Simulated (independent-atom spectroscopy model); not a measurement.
K₃DyV₂O₈: microprobe k-ratios

Material: K₃DyV₂O₈, density 3.69 g/cm³ (from a cell in the Crystallography Open Database). Simulated microprobe data: single-scattering Monte Carlo (8000 tracks, Dirac elastic cross sections, Joy-Luo stopping), k-ratios against notional pure-element standards, absorption on the way out, no fluorescence or Coster-Kronig feeding. H to Be give no line. Absorption of lines under 1 keV comes from tables that are poor there, so their k-ratios are uncertain by tens of per cent; lines near an edge of the matrix are ill-defined too.

Input settings:

```yaml
task: "epma"
elements: ["K", "Dy", "V", "O"]
counts: [3, 1, 2, 8]
density: 3.69   # g/cm^3
beam_energy: 20.0   # keV
take_off_angle: 40   # deg
```

Beam 20 keV at normal incidence, take-off angle 40°.

```csv
line,mass share (%),k-ratio,k / mass fraction,escaping fraction,mean depth (nm)
K Kα,23.0,0.211,0.92,0.82,730
Dy Lα,31.9,0.253,0.79,0.93,620
V Kα,20.0,0.179,0.90,0.90,680
O Kα,25.1,0.0509,0.20,0.09,840
```

Run: 0.93 s of CPU time on 1 thread of Intel(R) Xeon(R) Processor @ 2.60GHz (shared host), peak memory 0.87 GiB. The time includes the standards where they had not yet been cached.
